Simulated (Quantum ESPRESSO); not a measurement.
```
CELL_PARAMETERS angstrom
      4.46572     0.00000     0.00000
      0.00000     4.46572     0.00000
      0.00000     0.00000     7.12315
ATOMIC_POSITIONS crystal
  Ba 0.00000 0.50000 0.79447
  Ba 0.50000 0.00000 0.20553
  H  0.50000 0.50000 0.00000
  H  0.00000 0.00000 0.00000
  Cl 0.50000 0.00000 0.65647
  Cl 0.00000 0.50000 0.34353
```
The cell was made here from a computed Materials Project entry: strained by -2 % along the unique axis and by +1 % across it, atoms relaxed (PBE without dispersion, pw.x of a modified build of Quantum ESPRESSO, symmetry kept). The parent is BaHCl in P4/nmm; whether this form has been observed was not checked. Stability against distortions was not tested.

A lattice sum over point charges, one formal value an element (Ba +2, H -1, Cl -1), with no Sternheimer factor, costs far less than a self-consistent run. Taken along the main axis of each site's self-consistent tensor, it gives:

```json
[
 {"site": "Ba (atoms 1, 2)", "V along that axis, point charges (a.u.)": "0.001"},
 {"site": "Cl (atoms 5, 6)", "V along that axis, point charges (a.u.)": "-0.004"}
]
```

### Question
How do the values of a PBE PAW density (pw.x of Quantum ESPRESSO, JTH datasets) with the all-electron reconstruction of Petrilli and co-workers compare?

### Answer
```json
[
 {"site": "Ba", "Vzz, PAW (a.u.)": "0.033", "PAW over point charges": "–"},
 {"site": "Cl", "Vzz, PAW (a.u.)": "-0.078", "PAW over point charges": "19"}
]
```
  Cores are frozen. Against all-electron runs on small test molecules, this scheme's |Vzz| missed by −3 to −9 % on Cl. Ba had no test against all-electron runs. Spin–orbit coupling is left out, a limit on Ba.
